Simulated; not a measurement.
The end point of a relaxation of TaN. Space group P6/mmm (No. 191). Level of theory: r2SCAN (plane waves to 500 eV, PAW, scalar-relativistic).

Space group P6/mmm (No. 191); a = 5.203 Å, b = 5.203 Å, c = 3.253 Å, α = 90.00°, β = 90.00°, γ = 120.00°

```json
[
 {"atom": "Ta", "site": "3f", "symmetry": "mmm", "x": "0.0000", "y": "0.5000", "z": "0.0000"},
 {"atom": "N", "site": "1a", "symmetry": "6/mmm", "x": "0.0000", "y": "0.0000", "z": "0.0000"},
 {"atom": "N", "site": "2d", "symmetry": "-6m2", "x": "0.3333", "y": "0.6667", "z": "0.5000"}
]
```

For TaN, the volume per atom is 12.71 Å³ and the band gap is no gap (metallic). The density of states at the Fermi level is about 0.52 states/eV/atom (0.05 eV Fermi–Dirac broadening, 10×10×14 k-mesh) and the shortest distances is N–Ta 2.21 Å; Ta–Ta 2.60 Å; N–N 3.00 Å. The k-mesh is 10×10×14.

Band energies at high-symmetry points (eV from the Fermi level; labels of this space group; no spin-orbit coupling), from −5 eV up to 1.0 eV:

```csv
point,energies
Γ,-4.83 -4.83 -4.53 -3.88 -3.88 -2.78 -2.78 -1.10 -0.79 -0.71 -0.71
M,-4.61 -4.56 -4.43 -2.02 -0.94 -0.24 0.68 0.74 0.95 0.96
K,-2.82 -2.82 -2.07 -0.48
A,-4.81 -4.23 -4.23 -3.35 -3.17 -3.17 -0.90 -0.07 -0.07 0.15
L,-4.36 -2.95 -2.58 -0.68 0.47 0.78 0.96
H,-2.82 -2.68 0.15 0.15 0.82 0.82
```

No spin polarisation in the result.

The run could not lose the symmetry of its start.

All atoms sit on sites fixed by symmetry, so only the cell could relax.

The first start was generated by placing the elements on the sites of a structure type. The cell is hypothetical: the measured structure of TaN described in the same space group, P6/mmm (No. 191), has the two elements the other way round, with Ta on 1a and 2d and N on 3f. Another known form has space group No. 225.
